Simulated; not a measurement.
Starting cell, hypothetical Re2B (space group P4/nmm):

```xyz
6
Lattice="3.4866 0.0000 0.0000 0.0000 3.4866 0.0000 0.0000 0.0000 5.9079" Properties=species:S:1:pos:R:3 pbc="T T T"
Re     0.0000     0.0000     0.0000
Re     1.7433     1.7433     0.0000
Re     1.7433     0.0000     2.0604
Re     0.0000     1.7433     3.8474
B      1.7433     0.0000     4.2033
B      0.0000     1.7433     1.7046
```

A phonon eigenvector at Γ is frozen into this cell: atom i moves by Q times the vector below, so Q is the largest atomic displacement, in Å. The cell is held.

| atom | x | y | z |
|---|---|---|---|
| Re1 | 0.000 | 0.000 | -0.018 |
| Re2 | 0.000 | 0.000 | -0.018 |
| Re3 | 0.000 | 0.000 | -0.040 |
| Re4 | 0.000 | 0.000 | -0.040 |
| B5 | 0.000 | 0.000 | 1.000 |
| B6 | 0.000 | 0.000 | 1.000 |

These are LDA (plane waves to 420 eV, PAW, scalar-relativistic) values and carry that method's errors. k mesh 13×13×8 (Γ-centred), Fermi-Dirac smearing 0.05 eV. E stands for the smeared free energy. With partly filled bands, energies and forces of such displacements shift with the k mesh and the smearing. Re2B is run without spin polarisation. Re2B was placed on the given prototype; in this space group it isn't among the measured cells at hand, so it is a hypothetical phase, unless it forms under other conditions. Re2B was relaxed with its symmetry unable to fall, and this structure is a saddle point, not a minimum: DFPT finds imaginary modes at the zone-boundary point (0.5, 0.5, 0). Spin-orbit coupling is left out, though Re is heavy. The zero of ΔE is the undisplaced structure.

```
Q (Å)   ΔE (eV/cell)
------  ------------
-0.100         0.155
-0.067         0.068
-0.033         0.017
0.000          0.000
0.033          0.017
0.067          0.068
0.100          0.155
```

Q: Which DFPT wavenumber at Γ belongs to this mode?
(A) 39 cm⁻¹
(B) 610 cm⁻¹
(C) 167 cm⁻¹
(D) 353 cm⁻¹

A: B, 610 cm⁻¹. The curvature of the scan gives 611 cm⁻¹

(A displaced cell: forces are minus the slopes of the energy, force constants its curvatures, and phonons follow from these.)
